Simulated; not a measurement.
An elastic tensor (GPa, Voigt order, standard axes) from DFT-PBEsol with PAW potentials:

```
52.2  54.9  54.9   0.0   0.0   0.0
54.9  52.2  54.9   0.0   0.0   0.0
54.9  54.9  52.2   0.0   0.0   0.0
 0.0   0.0   0.0  -6.3   0.0   0.0
 0.0   0.0   0.0   0.0  -6.3   0.0
 0.0   0.0   0.0   0.0   0.0  -6.3
```

Problem. Pick the material that matches.
A) La, diamond
B) TiC, rock salt
C) Si, diamond
D) NiBi3, Cu3Au type

Solution. A, La, diamond

Space group Fd-3m (diamond). The start of the workflow was typed in or built on a structure type; neither database checked (COD, Materials Project) lists it. It is not the phase usual at ambient conditions (space group No. 194). The PBEsol relaxation kept the symmetry of its start. At this level the phase is mechanically unstable. The volume moved by -40 % from the start of the relaxation. As this level gives no gap, shear constants depend on the k-mesh and smearing (Fermi–Dirac, 0.1 eV here). Scalar-relativistic: spin–orbit coupling is off unless named, which matters more the heavier the elements.

Potentials: the earlier of the program's two PAW sets. The files were generated under PBE; for other functionals the program regenerates the frozen cores, and for LDA and PBEsol the local potential too.
